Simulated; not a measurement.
Question: InPd (CsCl type, Pm-3m) is relaxed with plane-wave PAW PBE. What lattice parameters of the conventional cell result?

Answer: a = 3.305 Å.

Symmetry was held in the PBE relaxation; of distortions, only those at the zone centre were tested. The run is not spin-polarised.

Potentials: the later of the program's two PAW sets.
